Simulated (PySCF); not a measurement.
A molecule has these computed properties:

| Property | Result |
|---|---|
| highest occupied level (PBE/def2-TZVPD, PySCF; gas phase, geometry B3LYP-D3(BJ)/def2-TZVP) | -13.17 eV |
| orbital gap (B3LYP/def2-TZVPD, PySCF; gas phase, geometry B3LYP-D3(BJ)/def2-TZVP) | 5.04 eV |
| orbital gap (HF/def2-TZVPD, PySCF; gas phase, geometry PBE0-D3(BJ)/def2-TZVP) | 11.49 eV |
| mean static polarisability (PBE/def2-TZVPD, PySCF; gas phase, geometry B3LYP-D3(BJ)/def2-TZVP) | 52.2 bohr³ |
| highest occupied level (B3LYP/def2-TZVPD, PySCF; gas phase, geometry B3LYP-D3(BJ)/def2-TZVP) | -14.19 eV |
| highest occupied level (HF/def2-TZVPD, PySCF; gas phase, geometry PBE0-D3(BJ)/def2-TZVP) | -17.47 eV |
| mean static polarisability (B3LYP/def2-TZVPD, PySCF; gas phase, geometry B3LYP-D3(BJ)/def2-TZVP) | 51.1 bohr³ |
| orbital gap (PBE/def2-TZVPD, PySCF; gas phase, geometry B3LYP-D3(BJ)/def2-TZVP) | 3.38 eV |
| mean static polarisability (HF/def2-TZVPD, PySCF; gas phase, geometry PBE0-D3(BJ)/def2-TZVP) | 44.8 bohr³ |

Q: Which substance is it?
A) F3Sc (SMILES [F][Sc]([F])[F])
B) ClIn+ (SMILES [Cl][In+], multiplicity 2)
C) Cl2Sc+ (SMILES [Cl][Sc+][Cl])
D) Cl2Ge (SMILES [Cl][Ge][Cl])

A: C, Cl2Sc+ (SMILES [Cl][Sc+][Cl]). The others differ: F3Sc (SMILES [F][Sc]([F])[F]) has mean static polarisability 21.7 bohr³ (HF/def2-TZVPD, PySCF; gas phase, geometry B3LYP-D3(BJ)/def2-SVP) and orbital gap 5.77 eV (PBE/def2-TZVPD, PySCF; gas phase, geometry B3LYP-D3(BJ)/def2-SVP); Cl2Ge (SMILES [Cl][Ge][Cl]) has highest occupied level -7.07 eV (PBE/def2-TZVPD, PySCF; gas phase, geometry PBE0-D3(BJ)/def2-TZVP) and highest occupied level -7.98 eV (B3LYP/def2-TZVPD, PySCF; gas phase, geometry PBE0-D3(BJ)/def2-TZVP); ClIn+ (SMILES [Cl][In+], multiplicity 2) has mean static polarisability 42.7 bohr³ (PBE/def2-TZVPD, PySCF) and mean static polarisability 43.0 bohr³ (B3LYP/def2-TZVPD, PySCF).
